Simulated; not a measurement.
GaIr:
```yaml
crystal:
  lattice:
    - [3.01537, 0.00000, 0.00000]
    - [0.00000, 3.01537, 0.00000]
    - [0.00000, 0.00000, 3.14182]
  atoms:
    - { symbol: Ga, position: [0.50000, 0.50000, 0.50000] }
    - { symbol: Ir, position: [0.00000, 0.00000, 0.00000] }
```

Relaxed with PBE. Special points in fractions of this cell's reciprocal vectors: Γ (0.000, 0.000, 0.000); X (0.000, 0.500, 0.000); M (0.500, 0.500, 0.000); Z (0.000, 0.000, 0.500); R (0.000, 0.500, 0.500); A (0.500, 0.500, 0.500).

**Question.** List the band energies nearest the Fermi level at these points for plane-wave PAW PBE.

**Answer.** In eV from the Fermi level; about four levels below and three above (degenerate sets whole), none deeper than 8.9 eV; points with the same levels are listed once.

```csv
k,below,above
Γ,-4.72 -1.32 -1.32 -1.12,3.10 4.30 4.30
X,-4.36 -3.63 -3.16 -1.25,0.61 8.51 10.37
M,-2.99 -2.99 -2.57 -2.57,0.13 3.23 3.36
Z,-3.13 -3.13 -1.09 -0.11,8.82 10.78 10.78
R,-3.08 -2.34 -2.19 -0.16,2.67 3.32 8.56
A,-6.19 -6.19 -1.61 -0.10,0.20 3.54 3.57 3.57
```

Space group P4/mmm (nearly CsCl type). A made-up cell: these elements were put on the sites of a structure type; the Crystallography Open Database files this formula in space group No. 221, but the cells were not matched. Whether it is the stable phase at ambient conditions was not checked. The cell lies within 0.15 Å of space group Pm-3m (CsCl type), but the stress on the tetragonal cell is nearly zero along every axis, so its stretch along c is a relaxed state of PBE and not a remainder of an unfinished relaxation. The cell was relaxed with PBE under the symmetry of its start; whether a distortion lowers the energy is not shown. The run is not spin-polarised. Scalar-relativistic: spin–orbit coupling is off unless named, which matters more the heavier the elements.

Potentials: the earlier of the program's two PAW sets.
